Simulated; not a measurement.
## Which oxides hold their oxygen?

A short materials screen. At an interface, oxygen moves towards the element that binds it most strongly. Formation energy per oxygen atom ranks the binary oxides, and the reference for it cancels in every difference.

SiO2 (P3₁21, hP9), quartz, serves as the reference; the P3₂21 row is its mirror image and must give the same energy. Reaction per O atom: the row's oxide plus the reference's other element gives the reference oxide plus the row's element.

Methods, by column: ΔH_f: r²SCAN, 0 K, against the elements in the same set-up, no fitted corrections; the partner's electronegativity: pymatgen's element table.

Model: energy per O = ΔH_f × atoms per O; reaction energy = reference − row (positive: the row is not reduced all the way to its element).

| crystal | ΔH_f (eV/atom) | atoms per O | electronegativity of the partner (Pauling) | energy per O (eV) | reaction energy (eV) |
|---|---|---|---|---|---|
| SiO2 (P3₂21, hP9) | −2.994 | 1.500 | 1.90 | −4.491 | 0.00 |
| monoclinic HfO2 | −3.775 | 1.500 | 1.30 | −5.663 | 1.17 |
| Ti2O3 (corundum) | −3.140 | 1.667 | 1.54 | −5.234 | 0.74 |
| Ag3O (P-31m, hP8) | −0.120 | 4.000 | 1.93 | −0.480 | −4.01 |
| TiO2 (P2₁/c, mP12) | −3.258 | 1.500 | 1.54 | −4.887 | 0.40 |
| ZrO2 (Pca2₁) | −3.703 | 1.500 | 1.33 | −5.555 | 1.06 |
| SiO2 (P3₁21, hP9), reference | −2.994 | 1.500 | 1.90 | −4.491 | 0.00 |

Runs started from generated or typed cells of the structure named: monoclinic HfO2. Whether these are the forms stable at ambient conditions was not checked: Ti2O3 (corundum); Ag3O (P-31m, hP8). No claim is made that these are known or stable phases: TiO2 (P2₁/c, mP12). Over 15 meV/atom above the lowest phase of their formula at hand: TiO2 (P2₁/c, mP12) (41 meV/atom, r²SCAN), ZrO2 (17 meV/atom, r²SCAN). Ti2O3 was run without spin polarisation or a Hubbard term and came out metallic; a magnetic state, which could lie lower, was not tried. Spin–orbit coupling is left out unless named. No other phase of the formula is at hand at the same level beside Ag3O (P-31m, hP8), Ti2O3 (corundum). ΔH_f counts from the lowest computed solid of each element, oxygen or nitrogen as a molecular crystal: Ag (R-3m), Hf (P6_3/mmc), O (C2/m, antiferromagnetic), Si (Fd-3m), Ti (P6/mmm), Zr (P6_3/mmc). For Ag and Ti these are not the usual forms, which are fcc and hcp.

The steps for monoclinic HfO2:

- energy per O: −3.775 × 1.500 = −5.663 eV
- reaction energy: (−4.491) − (−5.663) = 1.17 eV

By reaction energy (most stable first): monoclinic HfO2 (1.17 ± 0.065), ZrO2 (1.06 ± 0.065), Ti2O3 (corundum) (0.74 ± 0.071), TiO2 (P2₁/c, mP12) (0.40 ± 0.065), SiO2 (P3₂21, hP9) (0.00 ± 0.065) ≈ SiO2 (P3₁21, hP9) (0.00 ± 0.065), Ag3O (P-31m, hP8) (−4.01 ± 0.16). The ± follows from allowances picked for this note (ΔH_f 0.04 eV/atom, 0.025 eV on the figure itself), carried to first order and added in quadrature, each row's own inputs moving alone; ≈ joins neighbours closer than their two ± added in quadrature. 4 of the 6 others clearly beat the reference on this figure.

Energy per O rises with the partner's electronegativity in these rows (rank correlation 0.99 over 7 rows). The usual reason: electropositive partners give up charge most readily and bind oxygen hardest.

Not reduced to the metal by the reference's element: monoclinic HfO2, Ti2O3 (corundum), TiO2 (P2₁/c, mP12), ZrO2 (the elements of such rows can in turn scavenge oxygen from SiO2 (P3₁21, hP9)). Reduced: Ag3O (P-31m, hP8).

Lower oxides of the row's element, ternary and intermetallic products and entropy are ignored and can undo a positive result. TiO2 is such a case: by the energies in the table, silicon can still take part of its oxygen, leaving Ti2O3. Uncorrected formation energies carry the functional's error for the molecule, which cancels in the reaction energy. Phases over 50 meV/atom above the lowest one at hand were not drawn (by r²SCAN where it compared them, else by the largest value; a layered or molecular lowest phase counts only with a dispersion term); other phases could lie lower still. Values belong to the structures named, which need not be the stable ones; other polymorphs differ. The rows are a sample and no shortlist: familiar crystals first, some related and some not, whatever their agreement with measurement; tables with many equal figures were not kept. Limits of the draw: ΔH_f under −0.1 eV/atom; for ΔH_f, runs without a dispersion term and no Mn. As a rule kept out of such tables: 4f compounds, open-shell compounds run without a Hubbard term (Ti2O3 is an exception here), cells found unstable in the tests at hand, cells close to a higher symmetry, and runs set to a pressure or over 12 % in volume from the crystal's fullest run.
